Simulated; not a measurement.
Monolayer SnO (square, P4/nmm in the vacuum cell, 4 atoms) under equal strain ε along x and y, atoms relaxed, DFT-r²SCAN+D4 with PAW potentials. Strained cells keep size and symmetry, so buckling is not allowed; words on stability below refer to the unstrained layer.

```tsv
ε (%)	tension xx (N/m)	gap on the k-mesh (eV)
-4	?	?
-2	-1.99	3.48
0	0.00	3.46
2	1.62	3.42
4	2.94	3.12
```

Q: Fit the shown tensions and predict the withheld one.

A: A parabola gives σ = -0.01 + 90.4ε + (-419)ε² N/m, whose slope estimates C11 + C12. At ε = -0.04 that is -4.30 N/m. The run itself gave -4.40 N/m.

Q: Do the same for the gap, with a straight line.

A: E_g = 3.43 + (-5.60)ε eV gives 3.65 eV. The run gave 3.39 eV, so a line does not hold over the range.

The layer was cut from a bulk entry of the Materials Project (measured or hypothetical); whether that bulk phase is the ambient one, and whether the layer has been isolated, was not checked. The r²SCAN+D4 relaxation kept the symmetry of its start; whether a distortion lowers the energy is not shown. Spin–orbit coupling is left out wherever it is not named.

Potentials: the later of the program's two PAW sets.
